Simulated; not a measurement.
Ti2N:
```yaml
crystal:
  lattice:
    - [-2.07319, 2.07319, 4.43712]
    - [2.07319, -2.07319, 4.43712]
    - [2.07319, 2.07319, -4.43712]
  atoms:
    - { symbol: Ti, position: [0.26903, 0.26903, 0.00000] }
    - { symbol: Ti, position: [0.01903, 0.51903, 0.50000] }
    - { symbol: Ti, position: [0.48097, 0.98097, 0.50000] }
    - { symbol: Ti, position: [0.73097, 0.73097, 0.00000] }
    - { symbol: N, position: [0.50000, 0.50000, 0.00000] }
    - { symbol: N, position: [0.25000, 0.75000, 0.50000] }
```

Relaxed with PBE. Special points in fractions of this cell's reciprocal vectors: Γ (0.000, 0.000, 0.000); X (0.000, 0.000, 0.500); P (0.250, 0.250, 0.250); N (0.000, 0.500, 0.000); M (0.500, 0.500, -0.500); S (0.305, 0.695, -0.305); S0 (-0.305, 0.305, 0.305); R (-0.109, 0.109, 0.500); G (0.500, 0.500, -0.109).

**Question.** List the band energies nearest the Fermi level at these points for the unnamed program at the PBE level (PAW).

**Answer.** In eV from the Fermi level; about four levels below and three above (degenerate sets whole), none deeper than 8.9 eV; points with the same levels are listed once.

```
k                    below                above
-  -----------------------  -------------------
Γ  -1.90 -1.57 -0.17 -0.17  0.27 0.65 1.43 1.43
X  -0.97 -0.97 -0.84 -0.84  0.44 0.44 0.46 0.46
P  -1.02 -1.02 -0.71 -0.71  0.41 0.41 0.48 0.48
N  -1.44 -0.93 -0.90 -0.90       0.55 1.19 1.31
M  -1.94 -1.94 -0.97 -0.97  1.71 1.71 2.08 2.08
S  -1.64 -1.34 -1.21 -0.69       0.68 0.71 1.75
R  -1.19 -1.19 -0.84 -0.84  0.09 0.09 0.79 0.79
```

Space group I4_1/amd (anti-anatase). The workflow started from an entry of the Crystallography Open Database (COD), which files this formula under 2 space groups. Whether it is the stable phase at ambient conditions was not checked. The cell was relaxed with PBE under the symmetry of its start; its stability against distortions is not shown here. No spin polarisation was allowed.

Potentials: the later of the program's two PAW sets.
